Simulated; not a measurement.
A scan (energy against volume; even scaling of the relaxed cell, symmetry kept) gave these values. Level of theory: PBE (plane waves to 420 eV, PAW, scalar-relativistic).

The bulk modulus at fixed cell shape B₀ (third-order Birch-Murnaghan fit) comes out as 51.4 GPa and the pressure derivative B₀′ (fit) comes out as 4.6. The equilibrium volume of the fit comes out as 29.02 Å³/atom.

### Question
Of these crystals, all scanned alike, which one is it?
A) Os (hcp, Mg type)
B) YPb₂ (space group Cmcm)
C) Sr₄GaSi₃ (space group Pmm2)
D) WSi₂ (MoSi2 type, space group I4/mmm)

### Answer
B, YPb₂ (space group Cmcm). The others have, for the bulk modulus at fixed cell shape: Os 398 GPa, WSi2 218 GPa, Sr4GaSi3 39.5 GPa

All were relaxed with their symmetry unable to fall. Os is run without spin polarisation. Spin-orbit coupling is left out. This structure of Sr4GaSi3 comes from the Materials Project and wasn't matched to a measured cell, so whether it has been observed is unchecked. WSi2 is run without spin polarisation. YPb2 is run without spin polarisation. With the shape held, the modulus is that of even scaling; a crystal free to change shape is softer.

(Under strain, the slope of the energy per volume gives the stress and its curvature an elastic modulus.)
